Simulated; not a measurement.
TaSiO:
```yaml
crystal:
  lattice:
    - [3.24684, 0.00000, 0.00000]
    - [0.00000, 3.24684, 0.00000]
    - [0.00000, 0.00000, 6.91109]
  atoms:
    - { symbol: Ta, position: [0.00000, 0.50000, 0.70414] }
    - { symbol: Ta, position: [0.50000, 0.00000, 0.29586] }
    - { symbol: Si, position: [0.00000, 0.00000, 0.00000] }
    - { symbol: Si, position: [0.50000, 0.50000, 0.00000] }
    - { symbol: O, position: [0.50000, 0.00000, 0.60303] }
    - { symbol: O, position: [0.00000, 0.50000, 0.39697] }
```

Relaxed with PBEsol. Special points in fractions of this cell's reciprocal vectors: Γ (0.000, 0.000, 0.000); X (0.000, 0.500, 0.000); M (0.500, 0.500, 0.000); Z (0.000, 0.000, 0.500); R (0.000, 0.500, 0.500); A (0.500, 0.500, 0.500).

Question: List the band energies nearest the Fermi level at these points for PBEsol (plane waves, PAW).

Answer: In eV from the Fermi level; about four levels below and three above (degenerate sets whole), none deeper than 8.9 eV; points with the same levels are listed once.

```csv
k,below,above
Γ,-3.32 -3.14 -1.25 -0.60,0.14 0.14 1.21
X,-1.38 -1.38 -0.87 -0.87,2.37 2.37 2.45 2.45
M,-5.04 -5.04 -3.40 -3.40,1.04 1.04 2.45 2.45
Z,-3.51 -3.51 -0.49 -0.13,0.37 0.37 1.32
R,-1.02 -1.02 -0.45 -0.45,1.31 1.31 2.12 2.12
A,-3.43 -3.43 -0.36 -0.36,2.41 2.41 3.00 3.00
```

Space group P4/nmm. The start of the workflow was typed in or built on a structure type; neither database checked (COD, Materials Project) lists it. Whether it is the stable phase at ambient conditions was not checked. The cell was relaxed with PBEsol under the symmetry of its start; its stability against distortions is not shown here. No spin polarisation was allowed. Scalar-relativistic: spin–orbit coupling is off unless named, which matters more the heavier the elements.

Potentials: the earlier of the program's two PAW sets. The files were generated under PBE; for other functionals the program regenerates the frozen cores, and for LDA and PBEsol the local potential too.
